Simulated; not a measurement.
NaNbO3:
```xyz
20
Lattice="5.5232 0.0000 0.0000 0.0000 7.7749 0.0000 0.0000 0.0000 5.4599" Properties=species:S:1:pos:R:3 pbc="T T T"
Na     2.6279     1.9437     5.4370
Na     5.3895     1.9437     2.7529
Na     2.8954     5.8312     0.0230
Na     0.1337     5.8312     2.7070
Nb     0.0000     0.0000     0.0000
Nb     2.7616     3.8875     2.7300
Nb     0.0000     3.8875     0.0000
Nb     2.7616     0.0000     2.7300
O      0.0727     1.9437     0.3681
O      2.8343     1.9437     2.3619
O      5.4505     5.8312     5.0918
O      2.6889     5.8312     3.0981
O      1.5818     4.1559     1.1616
O      4.3434     7.5065     1.5684
O      3.9414     0.2684     4.2984
O      1.1798     3.6190     3.8915
O      3.9414     3.6190     4.2984
O      1.1798     0.2684     3.8915
O      1.5818     7.5065     1.1616
O      4.3434     4.1559     1.5684
```

Relaxed with PBEsol. Independent-particle spectrum: no excitons, no local fields, no scissors shift; 0.1 eV broadening; ε₁ of the summed bands alone.

Q: Tabulate the dielectric function from the unnamed program at the PBEsol level (PAW).

A: 

| E (eV) | ε₁ xx | ε₂ xx | ε₁ yy | ε₂ yy | ε₁ zz | ε₂ zz |
|---|---|---|---|---|---|---|
| 0.0 | 6.27 | 0.00 | 6.22 | 0.00 | 6.18 | 0.00 |
| 0.4 | 6.31 | 0.00 | 6.26 | 0.00 | 6.22 | 0.00 |
| 0.8 | 6.44 | 0.00 | 6.38 | 0.00 | 6.34 | 0.00 |
| 1.2 | 6.68 | 0.00 | 6.62 | 0.00 | 6.57 | 0.00 |
| 1.6 | 7.10 | 0.00 | 7.01 | 0.00 | 6.96 | 0.00 |
| 2.0 | 7.85 | 0.00 | 7.73 | 0.00 | 7.65 | 0.00 |
| 2.4 | 9.65 | 0.22 | 9.39 | 0.20 | 9.26 | 0.24 |
| 2.8 | 10.12 | 5.01 | 9.89 | 4.71 | 9.88 | 4.56 |
| 3.2 | 7.94 | 5.95 | 8.24 | 5.47 | 8.35 | 5.27 |
| 3.6 | 6.89 | 6.19 | 7.29 | 6.02 | 7.34 | 5.93 |
| 4.0 | 5.94 | 7.03 | 6.29 | 6.93 | 6.40 | 6.96 |
| 4.4 | 4.69 | 7.38 | 5.31 | 7.34 | 4.84 | 7.52 |
| 4.8 | 3.20 | 7.71 | 3.29 | 8.51 | 3.34 | 8.06 |
| 5.2 | 0.71 | 8.22 | 0.97 | 8.09 | 1.42 | 8.35 |
| 5.6 | -1.08 | 5.44 | -1.09 | 5.27 | -0.85 | 5.43 |
| 6.0 | -0.85 | 3.26 | -0.83 | 3.70 | -0.59 | 3.99 |
| 6.4 | 0.21 | 1.46 | 0.14 | 1.56 | -0.09 | 1.80 |
| 6.8 | 1.88 | 1.06 | 1.68 | 1.20 | 1.60 | 1.19 |
| 7.2 | 3.26 | 2.15 | 3.29 | 2.07 | 2.95 | 2.06 |
| 7.6 | 2.29 | 3.65 | 2.22 | 3.48 | 2.27 | 3.36 |
| 8.0 | 2.10 | 3.44 | 2.19 | 3.41 | 2.19 | 3.32 |
| 8.4 | 2.06 | 4.09 | 2.05 | 4.18 | 2.18 | 4.01 |
| 8.8 | 0.78 | 4.78 | 0.78 | 4.70 | 0.89 | 4.72 |
| 9.2 | 0.04 | 3.87 | -0.15 | 3.69 | -0.07 | 3.88 |
| 9.6 | -0.09 | 2.90 | -0.05 | 2.88 | -0.05 | 2.93 |
| 10.0 | -0.01 | 2.39 | 0.02 | 2.34 | 0.03 | 2.44 |
| 10.4 | 0.27 | 2.05 | 0.30 | 2.08 | 0.28 | 2.08 |
| 10.8 | 0.57 | 1.89 | 0.46 | 1.93 | 0.62 | 1.97 |
| 11.2 | 0.72 | 2.14 | 0.80 | 2.10 | 0.70 | 2.23 |
| 11.6 | 0.48 | 2.12 | 0.51 | 2.24 | 0.51 | 2.23 |
| 12.0 | 0.43 | 1.82 | 0.34 | 1.88 | 0.32 | 2.07 |

Q: From ε at 2.6 eV (xx: 11.99 + 2.13i), find n, k, the normal reflectivity and the absorption coefficient.

A: n = 3.48, k = 0.306, R = 31 %, α = 2kE/ħc = 81000 cm⁻¹.

With all bands, ε∞ without local fields is 6.46 (xx), 6.41 (yy), 6.37 (zz).

Space group Pnma. The cell was relaxed with PBEsol under the symmetry of its start. The run is not spin-polarised. Scalar-relativistic: spin–orbit coupling is off unless named, which matters more the heavier the elements.

Potentials: the later of the program's two PAW sets.
